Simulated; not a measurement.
ZrO$_{2}$:
```yaml
crystal:
  lattice:
    - [7.67455, 0.00000, 0.00000]
    - [0.00000, 3.44666, 0.00000]
    - [0.00000, 0.00000, 5.41854]
  atoms:
    - { symbol: Zr, position: [0.83069, 0.25000, 0.14453] }
    - { symbol: Zr, position: [0.16931, 0.75000, 0.85547] }
    - { symbol: Zr, position: [0.66931, 0.75000, 0.64453] }
    - { symbol: Zr, position: [0.33069, 0.25000, 0.35547] }
    - { symbol: O, position: [0.10994, 0.25000, 0.10810] }
    - { symbol: O, position: [0.89006, 0.75000, 0.89190] }
    - { symbol: O, position: [0.39006, 0.75000, 0.60810] }
    - { symbol: O, position: [0.60994, 0.25000, 0.39190] }
    - { symbol: O, position: [0.35644, 0.75000, 0.12992] }
    - { symbol: O, position: [0.64356, 0.25000, 0.87008] }
    - { symbol: O, position: [0.14356, 0.25000, 0.62992] }
    - { symbol: O, position: [0.85644, 0.75000, 0.37008] }
```

Relaxed with r²SCAN. Special points in fractions of this cell's reciprocal vectors: Γ (0.000, 0.000, 0.000); X (0.500, 0.000, 0.000); S (0.500, 0.500, 0.000); Y (0.000, 0.500, 0.000); Z (0.000, 0.000, 0.500); U (0.500, 0.000, 0.500); R (0.500, 0.500, 0.500); T (0.000, 0.500, 0.500).

Q: List the band energies nearest the valence-band maximum at these points for DFT-r²SCAN with PAW potentials.

A: In eV from the valence-band maximum; about four levels below and three above (degenerate sets whole), none deeper than 8.9 eV; points with the same levels are listed once.

```
k                    below                above
-  -----------------------  -------------------
Γ  -0.57 -0.56 -0.54 -0.27       4.68 5.10 5.13
X  -0.62 -0.62 -0.41 -0.41  5.05 5.05 5.24 5.24
S  -0.41 -0.41 -0.41 -0.41  5.36 5.36 5.36 5.36
Y  -0.42 -0.42 -0.09 -0.09  5.13 5.13 5.44 5.44
Z  -0.53 -0.53 -0.44 -0.44  5.00 5.00 5.48 5.48
U  -0.58 -0.58 -0.39 -0.39  5.38 5.38 5.38 5.38
R  -0.42 -0.42 -0.42 -0.42  5.18 5.18 5.18 5.18
T  -0.66 -0.66 -0.34 -0.34  4.86 4.86 5.52 5.52
```

Space group Pnma. The first step of the workflow began from a Materials Project structure, measured or hypothetical; the Crystallography Open Database copy checked does not list it. It is not the phase usual at ambient conditions (space group No. 14). The r²SCAN relaxation kept the symmetry of its start; its stability against distortions is not shown here. The run is not spin-polarised. Scalar-relativistic: spin–orbit coupling is off unless named, which matters more the heavier the elements.

Potentials: the later of the program's two PAW sets.
